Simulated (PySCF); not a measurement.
A molecule has these computed properties:

- mean static polarisability (PBE0/def2-TZVPD, PySCF; gas phase, geometry PBE0-D3(BJ)/def2-TZVP) = 70.4 bohr³
- orbital gap (PBE0/def2-TZVPD, PySCF; gas phase, geometry PBE0-D3(BJ)/def2-TZVP) = 3.64 eV
- mean static polarisability (CAM-B3LYP/def2-TZVPD, PySCF; gas phase, geometry PBE0-D3(BJ)/def2-TZVP) = 69.8 bohr³
- dipole moment (CAM-B3LYP/def2-TZVPD, PySCF; gas phase, geometry PBE0-D3(BJ)/def2-TZVP) = 1.04 D
- dipole moment (PBE0/def2-TZVPD, PySCF; gas phase, geometry PBE0-D3(BJ)/def2-TZVP) = 0.85 D
- orbital gap (CAM-B3LYP/def2-TZVPD, PySCF; gas phase, geometry PBE0-D3(BJ)/def2-TZVP) = 5.93 eV
- highest occupied level (PBE0/def2-TZVPD, PySCF; gas phase, geometry PBE0-D3(BJ)/def2-TZVP) = -6.84 eV
- highest occupied level (CAM-B3LYP/def2-TZVPD, PySCF; gas phase, geometry PBE0-D3(BJ)/def2-TZVP) = -8.05 eV

Question: Which substance is it?
(A) CsI (SMILES [I][Cs])
(B) CdI+ (SMILES [Cd+][I])
(C) HISi (SMILES [SiH]I)
(D) HISn (SMILES [SnH][I])

Answer: C, HISi (SMILES [SiH]I). The others differ: HISn (SMILES [SnH][I]) has dipole moment 2.55 D (PBE0/def2-TZVPD, PySCF; gas phase, geometry B3LYP-D3(BJ)/def2-TZVP) and mean static polarisability 85.6 bohr³ (PBE0/def2-TZVPD, PySCF; gas phase, geometry B3LYP-D3(BJ)/def2-TZVP); CsI (SMILES [I][Cs]) has dipole moment 11.85 D (CAM-B3LYP/def2-TZVPD, PySCF; gas phase, geometry PBE-D3(BJ)/def2-TZVPD) and highest occupied level -6.54 eV (CAM-B3LYP/def2-TZVPD, PySCF; gas phase, geometry PBE-D3(BJ)/def2-TZVPD); CdI+ (SMILES [Cd+][I]) has highest occupied level -12.87 eV (PBE0/def2-TZVPD, PySCF; gas phase, geometry r2SCAN-D4/def2-TZVP) and orbital gap 2.78 eV (PBE0/def2-TZVPD, PySCF; gas phase, geometry r2SCAN-D4/def2-TZVP).
